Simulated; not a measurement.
Data:

FeS:
```
CELL_PARAMETERS angstrom
      3.56268     0.00000     0.00000
      0.00000     3.56268     0.00000
      0.00000     0.00000     5.24984
ATOMIC_POSITIONS crystal
  Fe 0.50000 0.50000 0.00000
  Fe 0.00000 0.00000 0.00000
  S  0.50000 0.00000 0.22894
  S  0.00000 0.50000 0.77106
```

This is the r²SCAN-relaxed structure.

**Question.** All from the unnamed program at the r²SCAN level (PAW), unless another level is named. Predict the electronic character.

**Answer.** metallic (no gap).

**Question.** Predict the formation energy from the elements (no fitted shifts).

**Answer.** -0.31 eV/atom.

**Question.** Predict the density of states at the Fermi level.

**Answer.** 0.41 states/eV per atom (mean over ±0.08 eV).

Space group P4/nmm. The workflow started from a Materials Project entry (that database holds measured and hypothetical structures alike); the Crystallography Open Database files this formula in space group No. 129, but the cells were not matched. Whether it is the stable phase at ambient conditions was not checked. Symmetry was held in the r²SCAN relaxation; its stability against distortions is not shown here. The run is not spin-polarised. A crystal of weakly bound layers computed without a dispersion correction: the cell and the soft elastic constants depend strongly on that. The references are the lowest solids computed at this level, not always the standard phases.

Potentials: the later of the program's two PAW sets.
